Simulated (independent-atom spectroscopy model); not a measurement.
X-ray reflectivity of CdTe / Si

Model calculation of the specular X-ray reflectivity by Parratt recursion with Névot-Croce roughness and Henke factors; no beam divergence or background; θ is the grazing angle of incidence, not 2θ. Photon energy 10000 eV; layers from the top.

```
layer  density (g/cm³)  thickness (nm)  roughness of its top (nm)
 CdTe             5.08            39.6                       0.98
   Si             2.33       substrate                       0.73
```

| θ (°) | log₁₀ R |
| --- | --- |
| 0.07 | -0.02 |
| 0.09 | -0.03 |
| 0.11 | -0.04 |
| 0.13 | -0.05 |
| 0.15 | -0.06 |
| 0.17 | -0.07 |
| 0.19 | -0.09 |
| 0.21 | -0.13 |
| 0.23 | -0.21 |
| 0.25 | -0.58 |
| 0.27 | -0.80 |
| 0.29 | -1.20 |
| 0.31 | -1.45 |
| 0.33 | -1.34 |
| 0.35 | -1.80 |
| 0.37 | -2.05 |
| 0.39 | -1.78 |
| 0.41 | -2.00 |
| 0.43 | -2.62 |
| 0.45 | -2.36 |
| 0.47 | -2.21 |
| 0.49 | -2.53 |
| 0.51 | -3.14 |
| 0.53 | -2.73 |
| 0.55 | -2.60 |
| 0.57 | -2.93 |
| 0.59 | -3.60 |
| 0.61 | -3.14 |
| 0.63 | -2.96 |
| 0.65 | -3.23 |
| 0.67 | -4.00 |
| 0.69 | -3.59 |
| 0.71 | -3.31 |
| 0.73 | -3.49 |
| 0.75 | -4.23 |
| 0.77 | -4.12 |
| 0.79 | -3.67 |
| 0.81 | -3.74 |
| 0.83 | -4.34 |
| 0.85 | -4.80 |
| 0.87 | -4.08 |
| 0.89 | -4.01 |
| 0.91 | -4.43 |
| 0.93 | -5.60 |
| 0.95 | -4.57 |
| 0.97 | -4.32 |
| 0.99 | -4.56 |
| 1.01 | -5.60 |
| 1.03 | -5.19 |
| 1.05 | -4.68 |

The reflectivity stays below one half from 0.25° on. Away from its ends the grid shows 10 minima deeper than 0.02 in log₁₀ R, and log₁₀ R is -4.7 at 1.05°.
